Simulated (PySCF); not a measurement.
**What different calculations give for C4H3BrO (SMILES Brc1ccco1)**

```json
[
 {"quantity": "dipole moment", "value": "1.85 D", "level": "HF/def2-TZVP, PySCF", "conditions": "[1]"},
 {"quantity": "dipole moment", "value": "1.41 D", "level": "PBE/def2-TZVP, PySCF", "conditions": "[1]"},
 {"quantity": "highest occupied level", "value": "-8.69 eV", "level": "HF/def2-TZVP, PySCF", "conditions": "[1]"},
 {"quantity": "highest occupied level", "value": "-5.57 eV", "level": "PBE/def2-TZVP, PySCF", "conditions": "[1]"},
 {"quantity": "mean static polarisability", "value": "63.4 bohr³", "level": "HF/def2-TZVP, PySCF", "conditions": "[1]"},
 {"quantity": "mean static polarisability", "value": "67.2 bohr³", "level": "PBE/def2-TZVP, PySCF", "conditions": "[1]"},
 {"quantity": "orbital gap", "value": "12.25 eV", "level": "HF/def2-TZVP, PySCF", "conditions": "[1]"},
 {"quantity": "orbital gap", "value": "4.55 eV", "level": "PBE/def2-TZVP, PySCF", "conditions": "[1]"}
]
```

[1] gas phase, geometry ωB97X-D3(BJ)/def2-SVP.

Read each number with its level of theory.
